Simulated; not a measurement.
KNbO$_{3}$ (tetragonal-perovskite type, space group P4mm)

```xyz
5
Lattice="3.9920 0.0000 0.0000 0.0000 3.9920 0.0000 0.0000 0.0000 4.2285" Properties=species:S:1:pos:R:3 pbc="T T T"
Nb     1.9960     1.9960     1.9410
K      0.0000     0.0000     3.9808
O      1.9960     1.9960     3.7732
O      1.9960     0.0000     1.7195
O      0.0000     1.9960     1.7195
```

The slice is a (001) plane (indices of the conventional cell) through the point (0.500, 0.500, 0.459) (fractional), spanned by u = [100] and v = [010] in vectors of this cell: u (3.99 Å) and v (3.99 Å, at 90° to u). It covers one period; positions are fractions (u, v).

These are PBE (plane waves to 420 eV, PAW, scalar-relativistic) values and carry that method's errors. k mesh 8×8×8. Near the nuclei the fields are pseudised (PAW); where an atom keeps semicore shells as valence, they peak there. KNbO3 is run without spin polarisation. KNbO3 was relaxed with its symmetry unable to fall. The PAW data are the program's earlier set. This is a high-temperature form of KNbO3.

Problem. Around which element is the density of the lowest conduction band (whole band as if filled, smooth part) largest on this plane?

Solution. Nb. Mean over a disc round each atom, of radius 0.45 times the shortest bond: Nb 0.118, O 0.029 e/Å³.

Problem. Around which element is the density of the highest valence band (whole band, smooth part) largest on this plane?

Solution. O. Mean over a disc round each atom, of radius 0.45 times the shortest bond: O 0.173, Nb 0.005 e/Å³.

Problem. Sketch the electrostatic potential energy of an electron, from the cell's mean on this plane as a map.

Solution. 
```
|xxxxxx000xxxxxxxxxxx000xxxxx|
|xxxxxx000xxxxxxxxxxx000xxxxx|
|xxxxx00001xxxxxxxxx10000xxxx|
|xxxx0000034xxxxxxx4300000xxx|
|xxx000002456xxxxx654200000xx|
|0000000246777888777642000000|
|0000002467888888888764200000|
|0000024678899999998876420000|
|xxx13467889999999998876431xx|
|xxxx457889999999999988754xxx|
|xxxxx6789999999999999876xxxx|
|xxxxxx78999999999999987xxxxx|
|xxxxxx88999999999999988xxxxx|
|xxxxxx88999999999999988xxxxx|
|xxxxxx88999999999999988xxxxx|
|xxxxxx78999999999999987xxxxx|
|xxxxx6789999999999999876xxxx|
|xxxx457889999999999988754xxx|
|xxx13467889999999998876431xx|
|0000024678899999998876420000|
|0000002467888888888764200000|
|0000000246777888777642000000|
|xxx000002456xxxxx654200000xx|
|xxxx0000034xxxxxxx4300000xxx|
|xxxxx00001xxxxxxxxx10000xxxx|
|xxxxxx000xxxxxxxxxxx000xxxxx|
|xxxxxx000xxxxxxxxxxx000xxxxx|
|xxxxxx000xxxxxxxxxxx000xxxxx|
```
Scale: ten equal steps from 1.00 (start of '0') to 9.47 (end of '9'), in the order '0123456789'. Values: electrostatic potential energy of an electron, from the cell's mean, in eV. The map has 28 points along u (one character each, u = 0 at the left) and 28 along v (v = 0 in the bottom row). Points within 0.8 Å of a nucleus are blanked (x), as the pseudised field means little there. Values under 1 eV are set to 1. The zero, the cell's mean, hangs on the PAW cores.
